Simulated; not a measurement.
TiPbO3:
```
CELL_PARAMETERS angstrom
      3.84271     0.00000     0.00000
      0.00000     3.84271     0.00000
      0.00000     0.00000     4.48549
ATOMIC_POSITIONS crystal
  Ti 0.50000 0.50000 0.59188
  Pb 0.00000 0.00000 0.14038
  O  0.00000 0.50000 0.48894
  O  0.50000 0.00000 0.48894
  O  0.50000 0.50000 0.98006
```

x, y and z are the axes in which the lattice vectors are written.

Problem. Give the high-frequency dielectric tensor and the Born effective charge tensors of the independent atoms from DFPT, plane-wave PAW r²SCAN.

Solution. 
ε∞:
```
6.04  0.00  0.00
0.00  6.04  0.00
0.00  0.00  5.72
```
Z* of atom 1 (Ti), rows: field, columns: displacement, in e:
```
5.55  0.00  0.00
0.00  5.55  0.00
0.00  0.00  4.84
```
Z* of atom 2 (Pb), rows: field, columns: displacement, in e:
```
3.63  0.00  0.00
0.00  3.63  0.00
0.00  0.00  3.33
```
Z* of atom 3 (O), rows: field, columns: displacement, in e:
```
-4.63   0.00   0.00
 0.00  -2.61   0.00
 0.00   0.00  -2.07
```
Z* of atom 5 (O), rows: field, columns: displacement, in e:
```
-1.94   0.00   0.00
 0.00  -1.94   0.00
 0.00   0.00  -4.03
```

Static charges for comparison (Bader): Ti1 +2.28, Pb2 +1.43, O3 -1.27, O5 -1.17 e. Born charges measure polarisation by displacement and can exceed these by far.

Space group P4mm. Its axis ratio c/a = 1.17 departs by over 6 % from that of the usual cell of this phase: another minimum, or an error of the functional. Symmetry was held in the r²SCAN relaxation; its stability against distortions is not shown here. No spin polarisation was allowed. Spin–orbit coupling is left out wherever it is not named.

Potentials: the earlier of the program's two PAW sets.
